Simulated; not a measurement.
# Computed properties of MgSe

MgSe:
```
MgSe
1.0
    0.00000     2.93568     2.93568
    2.93568     0.00000     2.93568
    2.93568     2.93568     0.00000
Mg Se
1 1
Direct
  0.00000   0.00000   0.00000
  0.75000   0.75000   0.75000
```

Space group F-43m (No. 216), zinc blende; conventional cell a = b = c = 5.871 Å, α = β = γ = 90.00°.

Method: plane-wave PAW LDA. Geometry: relaxed at this level of theory. Other levels are named where they apply.

Cell and energy:

| Item | Result |
|---|---|
| Volume per atom | 25.30 Å³ |
| Density | 3.39 g/cm³ |
| Formation energy from the elements (no fitted shifts) | -1.24 eV/atom |

Electronic structure:

| Quantity | Result |
|---|---|
| Band gap | 2.55 eV (direct) |
| Valence-band maximum | at Γ |
| Conduction-band minimum | at Γ |
| Electron effective mass | 0.18 mₑ (isotropic) |
| Hole effective mass, band 1 of 3 at the edge | 1.2 along [100], 14 along [110], 3.0 along [111] (mₑ) |
| Hole effective mass, band 2 of 3 at the edge | 1.2 along [100], 1.2 along [110], 3.0 along [111] (mₑ) |
| Hole effective mass, band 3 of 3 at the edge | 0.22 along [100], 0.19 along [110], 0.18 along [111] (mₑ) |

Mechanics:

| Quantity | Result |
|---|---|
| Bulk modulus (Birch–Murnaghan fit) | 508 kbar |
| Pressure derivative B′ | 4.1 |
| Elastic constants (relaxed ions, GPa) | C11 = 62.4, C12 = 45.1, C44 = 23.4 |
| Mechanical stability | stable (all eigenvalues of C positive) |
| Hill bulk and shear moduli | 50.9 and 15.7 GPa |
| Young's modulus | 42.7 GPa |
| Poisson's ratio | 0.36 |
| Debye temperature from the elastic constants | 246 K |
| Piezoelectric stress constants (proper, relaxed ions, C/m²) | e14 = e25 = e36 = -0.25 |

Dielectric response:

| Quantity | Result |
|---|---|
| Electronic dielectric constant ε∞ (DFPT) | 4.80 |
| Static dielectric constant ε0 (ions relaxed, cell fixed) | 7.16 |
| Born charges (a third of the trace) | Mg +1.87, Se -1.87 e |
| Largest static χ(2) component | 11 pm/V |

Phonons:

| Item | Result |
|---|---|
| Highest zone-centre frequency (without LO–TO term) | 279 cm⁻¹ |
| Zone-centre stability | no imaginary mode at Γ |
| Dynamical stability on the path | stable (no imaginary branch) |
| Zero-point energy | 35.6 meV/atom |
| Vibrational entropy at 300 K | 32.9 J/(K·mol of atoms) |

The workflow started from a Materials Project entry (that database holds measured and hypothetical structures alike); the Crystallography Open Database copy checked does not list it. COD files the formula under space group No. 225. Its standing as an ambient phase is unchecked. The LDA relaxation kept the symmetry of its start. Signs of piezoelectric constants follow the polarity of the cell as given. The references are the lowest solids computed at this level, not always the standard phases. Scalar-relativistic: spin–orbit coupling is off unless named, which matters more the heavier the elements.

Potentials: the later of the program's two PAW sets.
